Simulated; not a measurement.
The relaxed structure here is a generated cell of GaAs: the first start was made by a random draw of sites in a space group, and the end was not matched to a known phase here, so it may be hypothetical. Known forms of GaAs include space group No. 216.

A relaxed structure of GaAs. Space group Pm-3m (No. 221), AFLOW prototype AB_cP6_221_c_d (as in NbO). Calculation: r2SCAN (plane waves to 500 eV, PAW, scalar-relativistic).

```xyz
6
Lattice="5.1391 0.0000 0.0000 0.0000 5.1391 0.0000 0.0000 0.0000 5.1391" Properties=species:S:1:pos:R:3 pbc="T T T"
As     0.0000     2.5695     2.5695
As     2.5695     0.0000     2.5695
As     2.5695     2.5695     0.0000
Ga     2.5695     0.0000     0.0000
Ga     0.0000     2.5695     0.0000
Ga     0.0000     0.0000     2.5695
```

- Volume per atom = 22.62 Å³
- Band gap = no gap (metallic)
- Density of states at the Fermi level = about 0.71 states/eV/atom (0.05 eV Fermi–Dirac broadening, 9×9×9 k-mesh)
- Shortest distances = As–Ga 2.57 Å
- k-mesh = 9×9×9

Band energies at high-symmetry points (eV from the Fermi level; labels of this space group; no spin-orbit coupling), from −5 eV up to 3.5 eV:

| point | energies |
|---|---|
| Γ | -3.29 -3.01 -3.01 -3.01 -2.93 -2.93 0.38 0.38 0.38 |
| X | -4.18 -4.18 -4.03 -4.03 -3.25 -0.87 -0.03 -0.03 1.90 2.36 2.36 2.64 3.48 |
| M | -3.72 -3.72 -2.57 -1.26 -0.27 0.05 0.69 0.80 2.73 2.73 |
| R | -4.09 -2.68 0.34 0.34 0.34 1.33 1.33 3.38 3.38 3.38 |

The calculation was run without spin polarisation.

The run could not lose the symmetry of its start, so the end can be a saddle point.

All atoms sit on sites fixed by symmetry, so only the cell could relax.
